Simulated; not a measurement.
C in space group P6_3/mmc (No. 194; C on 6h) at seven volumes, DFT-r²SCAN with PAW potentials, shape and atoms relaxed at each. One row is withheld.

```json
[
 {"V (Å³/atom)": "6.519", "P (GPa)": "36.74", "gap on the k-mesh (eV)": "2.38"},
 {"V (Å³/atom)": "6.733", "P (GPa)": "?", "gap on the k-mesh (eV)": "?"},
 {"V (Å³/atom)": "6.948", "P (GPa)": "10.60", "gap on the k-mesh (eV)": "2.47"},
 {"V (Å³/atom)": "7.163", "P (GPa)": "0.00", "gap on the k-mesh (eV)": "2.44"},
 {"V (Å³/atom)": "7.378", "P (GPa)": "-9.24", "gap on the k-mesh (eV)": "2.42"},
 {"V (Å³/atom)": "7.593", "P (GPa)": "-17.29", "gap on the k-mesh (eV)": "2.40"},
 {"V (Å³/atom)": "7.808", "P (GPa)": "-24.29", "gap on the k-mesh (eV)": "2.39"}
]
```

Fit the shown pressures and predict the withheld one.

P = (3/2)B₀(x^(7/2) − x^(5/2))[1 + (3/4)(B′ − 4)(x − 1)] with x = (V₀/V)^(2/3). Least squares on the six rows gives V₀ = 7.163 Å³/atom, B₀ = 329 GPa, B′ = 3.61. At V = 6.733, x = 1.0421 and P = 22.77 GPa. The run itself gave 22.77 GPa.

Do the same for the gap.

A parabola in y = ln(V/V₀) gives E_g = 2.45 + (-0.1)y + (-8)y² eV; at y = -0.0619 that is 2.42 eV. The run gave 2.49 eV, so one smooth curve does not hold; the edges may move to other bands or points.

The start of the workflow was typed in or built on a structure type. It is a hypothetical carbon, neither graphite nor lonsdaleite: each atom has four neighbours and sits in a three-membered ring. The r²SCAN relaxation kept the symmetry of its start; whether a distortion lowers the energy is not shown.

Potentials: the earlier of the program's two PAW sets. The files were generated under PBE; for other functionals the program regenerates the frozen cores, and for LDA and PBEsol the local potential too.
